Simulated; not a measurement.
# How far is this Ti2Al from the hull?

Computed with DFT PBE, scalar-relativistic, plane waves, PAW. All cells share a 420 eV cutoff and Γ-centred k meshes spaced at most about 0.3 Å⁻¹ (about 0.25 or finer for metals, 2π included). No spin polarisation.

The zero of energy is the elements' standard structures at the same level; no fitted shifts are applied.

All energies are static (0 K, no zero-point motion).

The competitors are the elements and 7 reference phases of this chemical system (from databases or known types: Ti2Al, Ti3Al, Ti3Al5, Ti5Al11, TiAl, TiAl2, TiAl3), relaxed at the same level; other known phases may be missing.

The candidate was reached from: FeSi2 type (P4/mmm).

```cif
data_structure
_symmetry_space_group_name_H-M 'P4/mmm'
_symmetry_Int_Tables_number 123
_cell_length_a 2.7923
_cell_length_b 2.7923
_cell_length_c 6.7151
_cell_angle_alpha 90.000
_cell_angle_beta 90.000
_cell_angle_gamma 90.000
_cell_volume 52.36
loop_
_atom_site_label
_atom_site_type_symbol
_atom_site_symmetry_multiplicity
_atom_site_Wyckoff_symbol
_atom_site_fract_x
_atom_site_fract_y
_atom_site_fract_z
_atom_site_occupancy
Ti1 Ti 2 h 0.50000 0.50000 0.28902 1
Al1 Al 1 a 0.00000 0.00000 0.00000 1
```

**Question.** Into what would it decompose?

**Answer.** Its formation energy is -0.001 eV/atom. The lowest competing mixture at this composition is this:

```csv
phase,space group,source,share of atoms,ΔE_f (eV/atom)
TiAl,P4/mmm (No. 123),COD,0.3333,-0.406
Ti3Al,P6_3/mmc (No. 194),COD,0.6667,-0.280
```

The mixture lies at -0.322 eV/atom, and the candidate lies 0.32 eV/atom above it. The candidate matches no cell in the subsets of the Crystallography Open Database and the Materials Project at hand. A phase this far over the hull is unlikely to be made.
